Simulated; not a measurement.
ZnGaNO in space group Pmc2_1 (No. 26; Zn on 2b, Ga on 2a, N on 2a, O on 2b), plane-wave PAW PBEsol, all energies at zero smearing, with the estimated change up to a 700 eV cutoff added, with one set of potentials and settings (totals compare only within such a set). Cell of 8 atoms (2 Zn, 2 Ga, 2 N, 2 O): -15929.519 eV.

| element | reference phase | E (eV/atom) |
|---|---|---|
| Zn | P6_3/mmc, 2 atoms in the cell | -3280.9077 |
| Ga | Cmce, 4 atoms in the cell | -3743.2031 |
| N | P2_13, 8 atoms in the cell | -378.4882 |
| O | C2/m, 4 atoms in the cell, spin-polarised | -558.3554 |

Formation energy per atom, worked out: (-15929.519 − 2×(-3280.9077) − 2×(-3743.2031) − 2×(-378.4882) − 2×(-558.3554))/8 = -0.951 eV/atom (-92 kJ per mol of atoms), at 0 K, without zero-point energy or fitted corrections.

The workflow started from a Materials Project entry (that database holds measured and hypothetical structures alike); the Crystallography Open Database copy checked does not list it. Its standing as an ambient phase is unchecked. The cell was relaxed with PBEsol under the symmetry of its start; whether a distortion lowers the energy is not shown. The references are the lowest solids computed at this level, not always the standard phases (solids in place of the gases).

Potentials: the later of the program's two PAW sets.
